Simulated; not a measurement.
Sensitivity of the gradients in GaAs with Sb replacing As to the input

This input was run with an electronic-structure code:

```yaml
crystal:
  lattice:
    - [0.0, 8.48055, 8.48055]
    - [8.48055, 0.0, 8.48055]
    - [8.48055, 8.48055, 0.0]
  atoms:
    - { symbol: Ga, position: [0.0, 0.0, 0.0] }
    - { symbol: Ga, position: [0.0, 0.0, 0.3333333333] }
    - { symbol: Ga, position: [0.0, 0.0, 0.6666666667] }
    - { symbol: Ga, position: [0.0, 0.3333333333, 0.0] }
    - { symbol: Ga, position: [0.0, 0.3333333333, 0.3333333333] }
    - { symbol: Ga, position: [0.0, 0.3333333333, 0.6666666667] }
    - { symbol: Ga, position: [0.0, 0.6666666667, 0.0] }
    - { symbol: Ga, position: [0.0, 0.6666666667, 0.3333333333] }
    - { symbol: Ga, position: [0.0, 0.6666666667, 0.6666666667] }
    - { symbol: Ga, position: [0.3333333333, 0.0, 0.0] }
    - { symbol: Ga, position: [0.3333333333, 0.0, 0.3333333333] }
    - { symbol: Ga, position: [0.3333333333, 0.0, 0.6666666667] }
    - { symbol: Ga, position: [0.3333333333, 0.3333333333, 0.0] }
    - { symbol: Ga, position: [0.3333333333, 0.3333333333, 0.3333333333] }
    - { symbol: Ga, position: [0.3333333333, 0.3333333333, 0.6666666667] }
    - { symbol: Ga, position: [0.3333333333, 0.6666666667, 0.0] }
    - { symbol: Ga, position: [0.3333333333, 0.6666666667, 0.3333333333] }
    - { symbol: Ga, position: [0.3333333333, 0.6666666667, 0.6666666667] }
    - { symbol: Ga, position: [0.6666666667, 0.0, 0.0] }
    - { symbol: Ga, position: [0.6666666667, 0.0, 0.3333333333] }
    - { symbol: Ga, position: [0.6666666667, 0.0, 0.6666666667] }
    - { symbol: Ga, position: [0.6666666667, 0.3333333333, 0.0] }
    - { symbol: Ga, position: [0.6666666667, 0.3333333333, 0.3333333333] }
    - { symbol: Ga, position: [0.6666666667, 0.3333333333, 0.6666666667] }
    - { symbol: Ga, position: [0.6666666667, 0.6666666667, 0.0] }
    - { symbol: Ga, position: [0.6666666667, 0.6666666667, 0.3333333333] }
    - { symbol: Ga, position: [0.6666666667, 0.6666666667, 0.6666666667] }
    - { symbol: Sb, position: [0.0833333333, 0.0833333333, 0.0833333333] }
    - { symbol: As, position: [0.0833333333, 0.0833333333, 0.4166666667] }
    - { symbol: As, position: [0.0833333333, 0.0833333333, 0.75] }
    - { symbol: As, position: [0.0833333333, 0.4166666667, 0.0833333333] }
    - { symbol: As, position: [0.0833333333, 0.4166666667, 0.4166666667] }
    - { symbol: As, position: [0.0833333333, 0.4166666667, 0.75] }
    - { symbol: As, position: [0.0833333333, 0.75, 0.0833333333] }
    - { symbol: As, position: [0.0833333333, 0.75, 0.4166666667] }
    - { symbol: As, position: [0.0833333333, 0.75, 0.75] }
    - { symbol: As, position: [0.4166666667, 0.0833333333, 0.0833333333] }
    - { symbol: As, position: [0.4166666667, 0.0833333333, 0.4166666667] }
    - { symbol: As, position: [0.4166666667, 0.0833333333, 0.75] }
    - { symbol: As, position: [0.4166666667, 0.4166666667, 0.0833333333] }
    - { symbol: As, position: [0.4166666667, 0.4166666667, 0.4166666667] }
    - { symbol: As, position: [0.4166666667, 0.4166666667, 0.75] }
    - { symbol: As, position: [0.4166666667, 0.75, 0.0833333333] }
    - { symbol: As, position: [0.4166666667, 0.75, 0.4166666667] }
    - { symbol: As, position: [0.4166666667, 0.75, 0.75] }
    - { symbol: As, position: [0.75, 0.0833333333, 0.0833333333] }
    - { symbol: As, position: [0.75, 0.0833333333, 0.4166666667] }
    - { symbol: As, position: [0.75, 0.0833333333, 0.75] }
    - { symbol: As, position: [0.75, 0.4166666667, 0.0833333333] }
    - { symbol: As, position: [0.75, 0.4166666667, 0.4166666667] }
    - { symbol: As, position: [0.75, 0.4166666667, 0.75] }
    - { symbol: As, position: [0.75, 0.75, 0.0833333333] }
    - { symbol: As, position: [0.75, 0.75, 0.4166666667] }
    - { symbol: As, position: [0.75, 0.75, 0.75] }
kpoints:
  mp_grid: { grid: [2, 2, 2], shift: [0.5, 0.5, 0.5] }
scf:
  occupations: { method: fermi_dirac, width: 0.01 }
hamiltonian:
  xc: rpbe
  pseudopotentials: { kind: paw }
output:
  forces: true
  stress: true
  populations: true
  efg:
    quadrupole_moments_barn: { Ga: 0.107, Sb: -0.543, As: 0.311 }
    contact_densities: true
```

It converged. Of its output the block on the nuclei alone is shown, without the SCF iterations, energies, forces and stress (one atom of each set, the first 14 sets):

```
--- PAW observables at the nuclei: V_zz in 10²¹ V/m², potentials from the cell's mean, atoms counted from 1 ---
  atom   1  Ga V_zz =    -2.290934   η = 0.0000   by run symmetry: allowed   C_q = -5.9272 MHz
            electrostatic potential = -4131.026718 V   contact ρ = 187525.743203 e/Å³
  atom   2  Ga V_zz =    -2.788251   η = 0.1431   by run symmetry: allowed   C_q = -7.2139 MHz
            electrostatic potential = -4131.027396 V   contact ρ = 187525.664963 e/Å³
  atom   3  Ga V_zz =    +0.281994   η = 0.2706   by run symmetry: allowed   C_q = +0.7296 MHz
            electrostatic potential = -4131.075018 V   contact ρ = 187524.904713 e/Å³
  atom   5  Ga V_zz =    +0.298711   η = 0.0915   by run symmetry: allowed   C_q = +0.7728 MHz
            electrostatic potential = -4131.058599 V   contact ρ = 187524.875595 e/Å³
  atom   6  Ga V_zz =    +0.297458   η = 0.0445   by run symmetry: allowed   C_q = +0.7696 MHz
            electrostatic potential = -4131.058996 V   contact ρ = 187524.878948 e/Å³
  atom   9  Ga V_zz =    +0.321411   η = 0.1366   by run symmetry: allowed   C_q = +0.8316 MHz
            electrostatic potential = -4131.073973 V   contact ρ = 187524.873335 e/Å³
  atom  14  Ga V_zz =    +0.297588   η = 0.0000   by run symmetry: allowed   C_q = +0.7699 MHz
            electrostatic potential = -4131.057226 V   contact ρ = 187524.862617 e/Å³
  atom  15  Ga V_zz =    +0.291094   η = 0.0466   by run symmetry: allowed   C_q = +0.7531 MHz
            electrostatic potential = -4131.058498 V   contact ρ = 187524.870680 e/Å³
  atom  18  Ga V_zz =    +0.302870   η = 0.0802   by run symmetry: allowed   C_q = +0.7836 MHz
            electrostatic potential = -4131.062456 V   contact ρ = 187524.871550 e/Å³
  atom  27  Ga V_zz =    +0.282243   η = 0.0000   by run symmetry: allowed   C_q = +0.7302 MHz
            electrostatic potential = -4131.062566 V   contact ρ = 187524.876824 e/Å³
  atom  28  Sb V_zz =    +1.620756   η = 0.0000   by run symmetry: allowed   C_q = -21.2800 MHz
            electrostatic potential = -8407.625025 V   contact ρ = 1350742.478710 e/Å³
  atom  29  As V_zz =    +1.031190   η = 0.2755   by run symmetry: allowed   C_q = +7.7545 MHz
            electrostatic potential = -4514.817028 V   contact ρ = 235621.755218 e/Å³
  atom  30  As V_zz =    +0.795320   η = 0.0453   by run symmetry: allowed   C_q = +5.9808 MHz
            electrostatic potential = -4514.817170 V   contact ρ = 235621.750370 e/Å³
  atom  32  As V_zz =    +1.057794   η = 0.0324   by run symmetry: allowed   C_q = +7.9546 MHz
            electrostatic potential = -4514.807188 V   contact ρ = 235621.799573 e/Å³
```

Q: Can these gradients be trusted, and how do they compare with a run on standard settings?

A: As results of these settings, within the limits told below. Against the standard input the change is `hamiltonian.xc`: pbe → rpbe; `kpoints.mp_grid.shift`: not typed → [0.5, 0.5, 0.5]. A site carries the number of its first atom; V_zz in 10²¹ V/m².

```json
{"site": "Ga1", "atom": "1", "V_zz standard": "-2.70", "η standard": "0.00", "V_zz here": "-2.29", "η here": "0.00"}
{"site": "Ga2", "atom": "2", "V_zz standard": "-2.70", "η standard": "0.00", "V_zz here": "-2.79", "η here": "0.14"}
{"site": "Ga18", "atom": "18", "V_zz standard": "-0.018", "η standard": "0.00", "V_zz here": "0.30", "η here": "0.08"}
{"site": "Sb", "atom": "28", "V_zz standard": "0.00", "η standard": "–", "V_zz here": "1.62", "η here": "0.00"}
{"site": "As29", "atom": "29", "V_zz standard": "-0.41", "η standard": "0.08", "V_zz here": "1.03", "η here": "0.28"}
{"site": "As30", "atom": "30", "V_zz standard": "-0.41", "η standard": "0.08", "V_zz here": "0.80", "η here": "0.05"}
{"site": "As33", "atom": "33", "V_zz standard": "-0.41", "η standard": "0.08", "V_zz here": "1.21", "η here": "0.48"}
{"site": "As32", "atom": "32", "V_zz standard": "-0.027", "η standard": "0.00", "V_zz here": "1.06", "η here": "0.03"}
{"site": "As41", "atom": "41", "V_zz standard": "-0.027", "η standard": "0.00", "V_zz here": "1.01", "η here": "0.00"}
{"site": "As36", "atom": "36", "V_zz standard": "0.019", "η standard": "0.00", "V_zz here": "1.04", "η here": "0.02"}
{"site": "As54", "atom": "54", "V_zz standard": "0.019", "η standard": "0.00", "V_zz here": "1.06", "η here": "0.00"}
{"site": "As42", "atom": "42", "V_zz standard": "-0.030", "η standard": "0.97", "V_zz here": "1.07", "η here": "0.04"}
{"site": "As45", "atom": "45", "V_zz standard": "-0.030", "η standard": "0.97", "V_zz here": "1.03", "η here": "0.04"}
```

The largest change of V_zz along a kept axis is on Sb, from 0.00 to 1.62. Small gradients that grow severalfold: As42 (-0.030 to 1.07), As45 (-0.030 to 1.03), As32 (-0.027 to 1.06), As41 (-0.027 to 1.01) and 2 more sites. In per cent, |V_zz| changes by -15 to +3 on Ga (all sites that start above 0.5). V_zz changes sign on As30 (axis turned by 31°), As41 (same axis). On As33, As29, As42, As45, As32, As36, Ga18, Ga3 and 3 more sites (not all in the table) the largest principal value lies along another axis in the second run, so the two V_zz can't be compared directly. The table leaves out 7 of the 20 sites, with |V_zz| up to 0.33; their tensors move by 0.32 at most along any direction. The statements above cover all sites. Symmetry makes η zero on Ga2, Ga18, As32, As36; the changed mesh lacks the crystal's symmetry, and the η that it gives there is an artefact. SCF iterations: 8 and 9. New warnings: symmetry narrowed by mesh.

On the reference run: The defect repeats with the cell of 54 atoms, so it feels its images: sites between two images don't show the values beside a lone defect, and zeros or small values of η there can come from the images' arrangement. Without spin–orbit coupling (the program notes it for Sb) the gradients can shift by some per cent, and by up to a factor of two, as the program warns. With a gap of 0.5 eV on this mesh, small gradients can still move by 0.1 × 10²¹ V/m² or more as the k-mesh gets denser. The neighbours have not yet relaxed around the defect (largest force 1.5 eV/Å), so a real crystal will differ.

Of two timed runs behind this (inputs of 54 atoms), the shorter took 32 s of wall time and the longer 41 s, on 4 threads of Intel Xeon 6975P-C (Granite Rapids). Launch command: `dft run input.yaml --threads 4 --pin off --max-ram 8192MiB --backend cpu --events-out ev --progress --plain --runs-dir out`. The hosts were shared, and the program was a development build.
